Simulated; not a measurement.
Consider the following.

HfC:
```
CELL_PARAMETERS angstrom
      2.86880     0.00000     0.00000
      0.00000     2.86880     0.00000
      0.00000     0.00000     2.86880
ATOMIC_POSITIONS crystal
  Hf 0.00000 0.00000 0.00000
  C  0.50000 0.50000 0.50000
```

This is the PBEsol-relaxed structure.

All from DFT-PBEsol with PAW potentials, unless another level is named. Predict the highest zone-centre frequency.

154 cm⁻¹.

Next, the bulk modulus (Birch–Murnaghan fit)?

220 GPa.

Give the elastic constants (relaxed ions, GPa).

C11 = 181, C12 = 238, C44 = -241.

Space group Pm-3m (CsCl type). The cell is a constructed one: a structure type filled with these elements; neither database checked (COD, Materials Project) lists it. It is not the phase usual at ambient conditions (space group No. 225). The cell was relaxed with PBEsol under the symmetry of its start. At this level the phase is mechanically unstable. No spin polarisation was allowed. As this level gives no gap, shear constants depend on the k-mesh and smearing (Fermi–Dirac, 0.1 eV here). As this level gives no gap, phonon frequencies hold no LO–TO term and depend on the k-mesh and smearing (Fermi–Dirac, 0.1 eV here). Spin–orbit coupling is left out wherever it is not named.

Potentials: the earlier of the program's two PAW sets. The files were generated under PBE; for other functionals the program regenerates the frozen cores, and for LDA and PBEsol the local potential too.
